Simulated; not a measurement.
Ga:
```cif
data_Ga8
_chemical_formula_sum 'Ga8'
_space_group_name_H-M_alt 'Cmcm'
_space_group_IT_number 63
_space_group_name_Hall '-C 2c 2'
_cell_length_a 7.78379
_cell_length_b 4.68025
_cell_length_c 4.66018
_cell_angle_alpha 90.000
_cell_angle_beta 90.000
_cell_angle_gamma 90.000
loop_
_atom_site_label
_atom_site_type_symbol
_atom_site_symmetry_multiplicity
_atom_site_Wyckoff_symbol
_atom_site_fract_x
_atom_site_fract_y
_atom_site_fract_z
_atom_site_occupancy
Ga1 Ga 8 g 0.16276 0.17004 0.25000 1
```
(The calculation used a cell of 4 atoms; values per cell refer to that cell.)

Relaxed with PBE.

### Question
Which orbitals make up the states near the Fermi level in DFT-PBE with PAW potentials?

### Answer
Within 0.5 eV of the Fermi level: Ga 4p 82 %, Ga 4s 17 %. Projections are on Löwdin-orthogonalised atomic valence shells; empty p or d shells of many metals are not among them.

### Question
Tabulate the density of states.

### Answer
States/eV per cell of 4 atoms, in 0.25 eV bins, energy from the Fermi level.

```
E (eV)  total  Ga 4p  Ga 4s  Ga 3d
------  -----  -----  -----  -----
-7.85    0.76   0.34   0.41   0.01
-7.60    0.98   0.45   0.52   0.01
-7.35    0.98   0.45   0.52   0.01
-7.10    1.03   0.47   0.54   0.01
-6.85    1.33   0.61   0.70   0.01
-6.60    1.09   0.50   0.57   0.01
-6.35    0.85   0.40   0.44   0.01
-6.10    0.77   0.37   0.40   0.01
-5.85    1.04   0.51   0.52   0.01
-5.60    1.13   0.55   0.57   0.01
-5.35    1.30   0.63   0.65   0.01
-5.10    1.44   0.69   0.73   0.01
-4.85    1.38   0.64   0.72   0.01
-4.60    1.32   0.59   0.72   0.01
-4.35    1.26   0.55   0.70   0.01
-4.10    1.01   0.48   0.52   0.01
-3.85    0.95   0.46   0.48   0.01
-3.60    0.85   0.43   0.41   0.01
-3.35    0.86   0.49   0.36   0.01
-3.10    1.16   0.76   0.38   0.01
-2.85    1.34   0.94   0.39   0.01
-2.60    1.45   1.08   0.35   0.01
-2.35    1.54   1.21   0.31   0.01
-2.10    1.73   1.39   0.32   0.01
-1.85    1.83   1.49   0.31   0.01
-1.60    1.88   1.54   0.31   0.01
-1.35    1.90   1.58   0.30   0.01
-1.10    1.97   1.68   0.26   0.01
-0.85    1.76   1.53   0.21   0.01
-0.60    1.82   1.54   0.26   0.01
-0.35    1.31   1.09   0.20   0.01
-0.10    0.87   0.70   0.15   0.01
0.15     0.62   0.50   0.10   0.00
0.40     0.95   0.76   0.17   0.01
0.65     1.53   1.17   0.32   0.01
0.90     1.57   1.08   0.44   0.01
1.15     1.95   1.25   0.62   0.01
1.40     2.10   1.35   0.66   0.01
1.65     2.11   1.40   0.61   0.01
1.90     1.64   1.09   0.47   0.01
2.15     1.70   1.14   0.48   0.01
2.40     1.85   1.26   0.49   0.01
2.65     1.95   1.36   0.48   0.01
2.90     1.97   1.42   0.43   0.01
3.15     1.81   1.34   0.36   0.01
3.40     2.07   1.55   0.38   0.01
3.65     2.21   1.65   0.39   0.01
3.90     2.15   1.60   0.37   0.01
4.15     1.98   1.48   0.31   0.01
4.40     2.25   1.70   0.31   0.01
4.65     2.18   1.64   0.30   0.01
```

The first step of the workflow began from a Materials Project structure, measured or hypothetical; the Crystallography Open Database files this formula in space group No. 63, but the cells were not matched. It is not the phase usual at ambient conditions (space group No. 64). The PBE relaxation kept the symmetry of its start; whether a distortion lowers the energy is not shown. Spin–orbit coupling is left out wherever it is not named.

Potentials: the later of the program's two PAW sets.
